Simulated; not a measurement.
### Question
Monolayer FGe (capped honeycomb (chair)-type, P-3m1 in the vacuum cell, 4 atoms) is relaxed with PBE (plane waves, PAW). What in-plane lattice and thickness result?

### Answer
a = 4.285 Å; 4.13 Å between the outermost nuclei.

Electronic character: zero-gap semimetal without spin–orbit coupling (valence and conduction bands touch at Γ). Work function: 7.05 eV. Gap with spin–orbit coupling: about 0.11 eV on the mesh and path. Highest zone-centre frequency: 82.7 meV. Dynamical stability at Γ: no clearly imaginary mode.

The layer was typed in or built on a layer type; whether it exists free-standing was not checked. The cell was relaxed with PBE under the symmetry of its start. Spin–orbit coupling is left out wherever it is not named.

Potentials: the later of the program's two PAW sets.
